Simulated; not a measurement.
A starting guess for WS2:

```
CELL_PARAMETERS angstrom
      6.31260     0.00000     0.00000
      0.00000     6.05300     0.00000
      0.00000     0.00000     6.08670
ATOMIC_POSITIONS crystal
  W  0.03301 0.26748 0.24144
  W  0.96699 0.73252 0.74144
  W  0.46699 0.26748 0.74144
  W  0.53301 0.73252 0.24144
  S  0.36787 0.07135 0.37927
  S  0.63213 0.92865 0.87927
  S  0.13213 0.07135 0.87927
  S  0.86787 0.92865 0.37927
  S  0.73395 0.46012 0.49229
  S  0.26605 0.53988 0.99229
  S  0.76605 0.46012 0.99229
  S  0.23395 0.53988 0.49229
```

Spin-polarised; directions of the starting spins, atom by atom: ↑ ↑ ↑ ↑ 0 0 0 0 0 0 0 0.

**Question.** What pressure and largest force component does r²SCAN in a plane-wave PAW code find here?

**Answer.** -10.6 GPa and 0.47 eV/Å.

**Question.** Cell and atoms are relaxed under the start's symmetry. What changes?

**Answer.** The volume shrinks by 12.8 % and the energy changes by -134 meV/atom; space group Pca2_1. Structure at the end of this first relaxation, on a coarse k-mesh:
```
CELL_PARAMETERS angstrom
      5.94132     0.00000     0.00000
      0.00000     5.86341     0.00000
      0.00000     0.00000     5.82357
ATOMIC_POSITIONS crystal
  W  0.06473 0.26585 0.24009
  W  0.93527 0.73415 0.74009
  W  0.43527 0.26585 0.74009
  W  0.56473 0.73415 0.24009
  S  0.38528 0.07675 0.38196
  S  0.61472 0.92325 0.88196
  S  0.11472 0.07675 0.88196
  S  0.88528 0.92325 0.38196
  S  0.76992 0.44315 0.49095
  S  0.23008 0.55685 0.99095
  S  0.73008 0.44315 0.99095
  S  0.26992 0.55685 0.49095
```

The start of the workflow was typed in or built on a structure type; neither database checked (COD, Materials Project) lists it. It is not the phase usual at ambient conditions (space group No. 194). The r²SCAN relaxation kept the symmetry of its start; its stability against distortions is not shown here. The workflow began spin-polarised and lost its moments. Spin–orbit coupling is left out wherever it is not named.

Potentials: the earlier of the program's two PAW sets. The files were generated under PBE; for other functionals the program regenerates the frozen cores, and for LDA and PBEsol the local potential too.
